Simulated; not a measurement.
Input:

Input:
```yaml
crystal:
  lattice:
    - [3.2524418774, 0.0, 0.0]
    - [-1.6262209387, 2.8166972902, 0.0]
    - [0.0, 0.0, 7.4512]
  atoms:
    - { symbol: Ti, position: [0.2802, 0.0, 0.3333333333] }
    - { symbol: Ti, position: [0.0, 0.2802, 0.6666666667] }
    - { symbol: Ti, position: [0.7198, 0.7198, 0.0] }
    - { symbol: C, position: [0.5111, 0.0, 0.8333333333] }
    - { symbol: C, position: [0.0, 0.5111, 0.1666666667] }
    - { symbol: C, position: [0.4889, 0.4889, 0.5] }
kpoints:
  mp_grid: { grid: [8, 8, 4] }
hamiltonian:
  xc: r2scan
  pseudopotentials: { kind: paw }
scf:
  occupations: { method: gaussian, width: 0.05 }
relax:
  f_tol: 0.02
  max_steps: 150
  cell: {}
output: { eigenvalues: true }
```

Output (shortened):

```
Pseudopotential: Ti, paw, valence charge 12
Pseudopotential: C, paw, valence charge 4
Functional definition: r2SCAN
Crystal: 6 atoms, lattice volume = 68.262 Å³
Basis set: ecut = 500 eV, 1737 PW (Γ), exchange–correlation on 96×96×240 points (64 copies of the dense FFT grid, shifted against one another)
Bands: 30, of which v1, the nominal top of the filled ones, is band 24 counted from 1 (23 counted from 0)
Symmetry: 6 space group operations
Space group: P3121 (ITA 152), of the structure as read, at distance tolerance 4.1e-5 Å
k-points: 35 of 256 (time reversal used)
SCF 1 converged in 8 iterations: F = -8268.154514 eV  dr2 = 2.44e-8
relax step   1: F+E_penalty+E_count = -8268.15451398 eV  Δ(F+E_penalty+E_count) = +0.000e0 eV  max|allowed force component| = 6.221e0 eV/Å  Δτ_max = 0.0000 Å  P = +7.813 GPa  Ω = 68.262 Å³  (8 SCF iters, dr2 threshold 1.00e-7 eV, accepted)
Crystal: 6 atoms, lattice volume = 63.326 Å³
Basis set: ecut = 500 eV, 1587 PW (Γ), exchange–correlation on 96×96×240 points (64 copies of the dense FFT grid, shifted against one another)
SCF 2 converged in 7 iterations: F = -8271.479121 eV  dr2 = 5.29e-7
relax step   2: F+E_penalty+E_count = -8271.47912053 eV  Δ(F+E_penalty+E_count) = -3.325e0 eV  max|allowed force component| = 4.570e0 eV/Å  Δτ_max = 0.1791 Å  P = +5.111 GPa  Ω = 63.326 Å³  energy of the carried Pulay correction = +2.774e-3 eV  (7 SCF iters, …
Crystal: 6 atoms, lattice volume = 60.354 Å³
Basis set: ecut = 500 eV, 1563 PW (Γ), exchange–correlation on 96×96×240 points (64 copies of the dense FFT grid, shifted against one another)
SCF 3 converged in 7 iterations: F = -8273.354787 eV  dr2 = 4.43e-7
relax step   3: F+E_penalty+E_count = -8273.35478727 eV  Δ(F+E_penalty+E_count) = -1.876e0 eV  max|allowed force component| = 2.396e0 eV/Å  Δτ_max = 0.1949 Å  P = +5.992 GPa  Ω = 60.354 Å³  energy of the carried Pulay correction = +4.547e-3 eV  (7 SCF iters, …
Crystal: 6 atoms, lattice volume = 61.025 Å³
SCF 4 converged in 7 iterations: F = -8274.044459 eV  dr2 = 3.46e-7
relax step   4: F+E_penalty+E_count = -8274.04445866 eV  Δ(F+E_penalty+E_count) = -6.897e-1 eV  max|allowed force component| = 4.274e-2 eV/Å  Δτ_max = 0.2000 Å  P = -0.946 GPa  Ω = 61.025 Å³  energy of the carried Pulay correction = +4.140e-3 eV  (7 SCF …
Crystal: 6 atoms, lattice volume = 60.814 Å³
SCF 5 converged in 5 iterations: F = -8274.045523 eV  dr2 = 3.97e-8
relax step   5: F+E_penalty+E_count = -8274.04552250 eV  Δ(F+E_penalty+E_count) = -1.064e-3 eV  max|allowed force component| = 1.560e-3 eV/Å  Δτ_max = 0.0044 Å  P = -0.047 GPa  Ω = 60.814 Å³  energy of the carried Pulay correction = +4.267e-3 eV  (5 SCF …
Crystal: 6 atoms, lattice volume = 60.804 Å³
SCF 6 converged in 4 iterations: F = -8274.045531 eV  dr2 = 1.98e-9
relax step   6: F+E_penalty+E_count = -8274.04553101 eV  Δ(F+E_penalty+E_count) = -8.504e-6 eV  max|allowed force component| = 1.617e-4 eV/Å  Δτ_max = 0.0001 Å  P =  0.000 GPa  Ω = 60.804 Å³  energy of the carried Pulay correction = +4.273e-3 eV  (4 SCF …
Crystal: 6 atoms, lattice volume = 60.804 Å³
SCF 7 converged in 6 iterations: F = -8274.042407 eV  dr2 = 3.27e-11
relax step   7: F+E_penalty+E_count = -8274.04240658 eV  Δ(F+E_penalty+E_count) = +3.124e-3 eV  max|allowed force component| = 1.613e-4 eV/Å  Δτ_max = 0.0000 Å  P = -0.022 GPa  Ω = 60.804 Å³  stress off target by 2.57e-2 GPa  SCF on the basis re-selected at …
SCF converged after 6 iterations
Free energy (F): -8274.042407 eV
Harris-Foulkes:  -8274.042407 eV  (|F-HF|=3.09e-11)
Internal energy: -8274.041037 eV  (E = F + TS)
E sigma→0 (E₀):  -8274.041722 eV
Entropy (-TS):   -0.001370 eV (-0.228 meV/atom)
Fermi energy:    14.803580 eV
--- Per-component energies (eV) ---
  E_band       = -375.833940
  E_kinetic    = 1089.035765
  E_local      = -2313.797578  (includes V_loc(G=0)·N_el)
  E_nonlocal   = 92.520997
  E_hartree    = 937.401626
  E_xc         = -427.183527
  E_vxc        = -602.568185  (∫ρ·V_xc dr)
  E_paw        = -3468.094806  (= ΣΔE_a)
  E_vpaw       = -553.276190  (= ΣTr[D̂ρ^β])
  E_aug_tail   = 0.000301  (compensation charges beyond the density's cutoff)
  E_vtau       = 37.447628  (kinetic-family band-sum trace: ∫τ·v_τ [+ j·A + Jᵃ·Aᵃ] dr)
  E_ewald      = -4183.089123
  E_core_change = -0.834693  (= ΣΔE_core)
  E_smearing   = -0.001370  (= −TS)
  E_closure    =  0.000000  (closes the sum)
  Σ components = -8274.042407   (vs F -8274.042407, Δ=0.00e0)
--- Forces (eV/Å), atoms counted from 1 ---
  atom   1  Ti    -0.00005427     0.00000000     0.00000000
  atom   2  Ti     0.00002714    -0.00004700     0.00000000
  atom   3  Ti     0.00002714     0.00004700     0.00000000
  atom   4  C     -0.00016134     0.00000000     0.00000000
  atom   5  C      0.00008067    -0.00013972     0.00000000
  atom   6  C      0.00008067     0.00013972     0.00000000
  max |Σ_I F_I| component: 0.0 eV/Å
--- Stress (GPa, compression-positive) ---
       -0.025703       0.000000       0.000000
        0.000000      -0.025703       0.000000
        0.000000       0.000000      -0.014506
  P = ⅓ Tr σ = -0.0220 GPa (-0.220 kbar)
--- Band table (eV; the first three rows and the last of 35) ---
  k-point 0: bands = ["-44.2076", "-44.1503", "-44.1503", "-19.5652", "-19.5652", "-19.2088", "-19.2088", "-19.2088", "-19.2088", "-19.1727", "-19.1727", "-19.1717", "1.5382", "3.7931", "3.7931", "10.4522", "10.4522", "12.2156", "12.2156", "12.2156", …
  k-point 1: bands = ["-44.2025", "-44.1694", "-44.1362", "-19.6578", "-19.4367", "-19.2175", "-19.2175", "-19.2079", "-19.1968", "-19.1968", "-19.1760", "-19.1760", "1.7017", "2.9015", "4.6750", "9.2294", "11.7856", "11.7856", "11.9230", "12.9184", …
  k-point 2: bands = ["-44.1885", "-44.1885", "-44.1311", "-19.6913", "-19.3056", "-19.3056", "-19.2207", "-19.2207", "-19.1848", "-19.1848", "-19.1848", "-19.1848", "2.1740", "2.1740", "5.1156", "8.6775", "11.6409", "11.6409", "13.4487", "13.4487", …
  k-point 34: bands = ["-44.1199", "-44.1120", "-44.1120", "-19.6084", "-19.5410", "-19.5410", "-19.4259", "-19.4259", "-19.3503", "-19.3149", "-19.3149", "-19.2643", "4.4816", "4.4816", "4.7646", "9.6990", "10.6809", "10.6809", "11.5922", "11.6459", …
--- Relaxed structure (6 steps of the walk, 6 accepted, 1 SCFs on fresh bases) ---
  F+E_penalty+E_count = -8274.04240658 eV   max|allowed force component| = 1.613e-4 eV/Å   (the final SCF, on the basis selected at the relaxed cell)
  cell:  # Å, volume = 60.8037 Å³
    - [3.064054267758553, 0.0, -1.3065900838651346e-17]
    - [-1.5320271338792766, 2.6535488344530336, 8.752493945254408e-19]
    - [-2.993339896548974e-17, -1.4966699482744862e-17, 7.478363519944765]
  atoms:
    - { symbol: Ti, position: [0.3333333098933669, 0.0, 0.33333333333333326] }
    - { symbol: Ti, position: [-1.9362680979997225e-17, 0.33333330989336685, 0.6666666666666665] }
    - { symbol: Ti, position: [0.6666666901066332, 0.6666666901066332, -1.6016098142519418e-18] }
    - { symbol: C, position: [0.33333727147842745, 0.0, 0.833333333333333] }
    - { symbol: C, position: [-2.565735195672099e-17, 0.3333372714784274, 0.16666666666666663] }
    - { symbol: C, position: [0.6666627285215725, 0.6666627285215725, 0.4999999999999999] }
```

Cost: around 2.2 core-minutes (rough) on shared cores.

The made-up start has space group P3121. The r²SCAN relaxation raised its symmetry to R-3m: rock salt but for a slight trigonal strain. Ideal rock salt is cubic (Fm-3m), a symmetry that the k-mesh of this hexagonal cell doesn't have. The run is not spin-polarised.

Potentials: the later of the program's two PAW sets.

The program is a plane-wave DFT code.
